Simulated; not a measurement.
Ti3Te4 in space group C2/m (No. 12; Ti on 2a, Ti on 4i, Te on 4i, Te on 4i), plane-wave PAW PBE, all energies at zero smearing, with the estimated change up to a 700 eV cutoff added, with one set of potentials and settings (totals compare only within such a set). Cell of 7 atoms (3 Ti, 4 Te): -35423.898 eV.

| element | reference phase | E (eV/atom) |
|---|---|---|
| Ti | P6/mmm, 3 atoms in the cell | -2499.6739 |
| Te | P3_221, 3 atoms in the cell | -6979.9590 |

Formation energy per atom, worked out: (-35423.898 − 3×(-2499.6739) − 4×(-6979.9590))/7 = -0.720 eV/atom (-69 kJ per mol of atoms), at 0 K, without zero-point energy or fitted corrections.

The first step of the workflow began from a Materials Project structure, measured or hypothetical; the Crystallography Open Database copy checked does not list it. Its standing as an ambient phase is unchecked. Symmetry was held in the PBE relaxation, as lowered by the spin order; whether a distortion lowers the energy is not shown. Magnetic state: ferrimagnetic, the only order run, not a proven ground state. No Hubbard U is applied. The references are the lowest solids computed at this level, not always the standard phases. Scalar-relativistic: spin–orbit coupling is off unless named, which matters more the heavier the elements.

Potentials: the later of the program's two PAW sets.
